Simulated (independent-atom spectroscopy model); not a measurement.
## X-ray reflectivity of AlN / In / GaN

Simulated: specular X-ray reflectivity by Parratt recursion with Névot-Croce roughness and Henke factors; no beam divergence or background; θ is the grazing angle of incidence, not 2θ. Photon energy 8047.8 eV; layers from the top.

```csv
layer,density (g/cm³),thickness (nm),roughness of its top (nm)
AlN,2.82,48.9,0.29
In,7.27,4.47,0.35
GaN,6.15,substrate,0.45
```

(θ (°), log₁₀ R): (0.070, 0.00), (0.090, 0.00), (0.110, -0.01), (0.130, -0.01), (0.150, -0.01), (0.170, -0.01), (0.190, -0.01), (0.210, -0.02), (0.230, -0.03), (0.250, -0.25), (0.270, -0.12), (0.290, -0.48), (0.310, -0.18), (0.330, -0.41), (0.350, -0.84), (0.370, -0.78), (0.390, -1.26), (0.410, -1.87), (0.430, -1.24), (0.450, -1.30), (0.470, -2.00), (0.490, -1.99), (0.510, -1.54), (0.530, -1.67), (0.550, -2.43), (0.570, -2.22), (0.590, -1.82), (0.610, -1.96), (0.630, -2.70), (0.650, -2.54), (0.670, -2.10), (0.690, -2.19), (0.710, -2.88), (0.730, -2.96), (0.750, -2.39), (0.770, -2.41), (0.790, -2.98), (0.810, -3.56), (0.830, -2.74), (0.850, -2.64), (0.870, -3.04), (0.890, -4.48), (0.910, -3.16), (0.930, -2.89), (0.950, -3.11), (0.970, -4.18), (0.990, -3.78), (1.010, -3.19), (1.030, -3.21), (1.050, -3.73), (1.070, -5.18), (1.090, -3.60), (1.110, -3.35), (1.130, -3.55), (1.150, -4.56), (1.170, -4.21), (1.190, -3.55), (1.210, -3.51), (1.230, -3.97), (1.250, -5.69)

The reflectivity stays below one half from 0.33° on. Away from its ends the grid shows 13 minima deeper than 0.02 in log₁₀ R, and log₁₀ R is -5.7 at 1.25°.
